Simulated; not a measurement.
# Absorbers for cryogenic calorimeters

A cold calorimeter or bolometer resolves small energies when its absorber holds little heat, and in an insulator that falls as (T/Θ)³.

The reference row is Si. A cube of 5 mm edge at 1 K; all rows have a gap at this level.

Levels of theory: Debye temperature: r²SCAN, elastic tensor, Hill average; volume per atom, density: r²SCAN, relaxed cell.

Working rules: C per volume = 1944 J/(K·mol)(T/Θ)³/(0.6022 V) = 3228 (T/Θ)³/V; thermodynamic noise = √(k_B T² C_total); relative noise = noise/noise_ref.

| crystal | Debye temperature (K) | V (Å³/atom) | density (g/cm³) | C (J/K per cm³) | noise (eV) | noise (relative) |
|---|---|---|---|---|---|---|
| Si (diamond type), reference | 659 | 20.17 | 2.31 | 5.592e-7 | 6132 | 1.00 |
| AlN (wurtzite) | 964 | 10.40 | 3.27 | 3.465e-7 | 4827 | 0.79 |
| LiCl (rock salt) | 434 | 16.70 | 2.11 | 2.365e-6 | 12610 | 2.1 |
| SrCl2 (fluorite) | 241 | 28.52 | 3.08 | 8.086e-6 | 23320 | 3.8 |
| KBr (rock salt) | 178 | 36.08 | 2.74 | 1.586e-5 | 32660 | 5.3 |
| CsI (CsCl type) | 117 | 49.01 | 4.40 | 4.112e-5 | 52580 | 8.6 |
| CuI (zinc blende) | 183 | 27.31 | 5.79 | 1.929e-5 | 36000 | 5.9 |

Runs started from generated or typed cells of the structure named: Si; AlN; CuI. Spin–orbit coupling is left out unless named.

Worked for CuI:

C = 3228 × (1/183)³/27.31 = 1.929e-5 J/K per cm³; noise: 1 × √(1.3806×10⁻²³ × 1.929e-5 × 0.125)/1.602×10⁻¹⁹ = 36000 eV; relative noise: 36000/6132 = 5.9.

Arithmetic for Si:

- C = 3228 × (1/659)³/20.17 = 5.592e-7 J/K per cm³
- noise: 1 × √(1.3806×10⁻²³ × 5.592e-7 × 0.125)/1.602×10⁻¹⁹ = 6132 eV

In order of relative noise, lowest first: AlN (0.79 ± 0.047), Si (1.00 ± 0.060), LiCl (2.1 ± 0.12), SrCl2 (3.8 ± 0.23), KBr (5.3 ± 0.32), CuI (5.9 ± 0.35), CsI (8.6 ± 0.52). The ± follows from allowances picked for this note (Debye temperature 4 %, volume per atom 1 %), carried to first order and added in quadrature, each row's own inputs moving alone; ≈ joins neighbours closer than their two ± added in quadrature. On this figure 1 of 6 candidates do clearly better than the reference.

Pareto front for low relative noise and high density: AlN (0.79, 3.27); CuI (5.9, 5.79). The reference is off the front.

The usual expectation is that Debye temperature falls with density (dense absorbers stop radiation well, but heavy atoms slow sound and lower Θ). These rows show that weakly (rank correlation −0.39 over 7 rows); without AlN it is −0.66.

Θ comes from averaged elastic constants. Free carriers, two-level defects, nuclear spins and metal films add heat capacity that the Debye law lacks. Where several phases of a formula are at hand, those over 0.1 eV/atom above the lowest were not drawn (by r²SCAN where it compared them, else by the largest value; a layered or molecular lowest phase counts only with a dispersion term); other phases could lie lower still. Rows were sampled with a lean to familiar crystals, related or not, whatever their agreement with measurement; tables with many equal figures were not kept. Limits of the draw: gap over 1 eV but for Si, Ge and GaAs, no magnets; for moduli and speeds, an anisotropy index under 2.5, no layered crystals; no unfamiliar magnets, and cubic perovskites only if shown or known to be stable. As a rule kept out of such tables: 4f compounds, open-shell compounds run without a Hubbard term, cells found unstable in the tests at hand, cells close to a higher symmetry, and runs set to a pressure or over 12 % in volume from the crystal's fullest run.
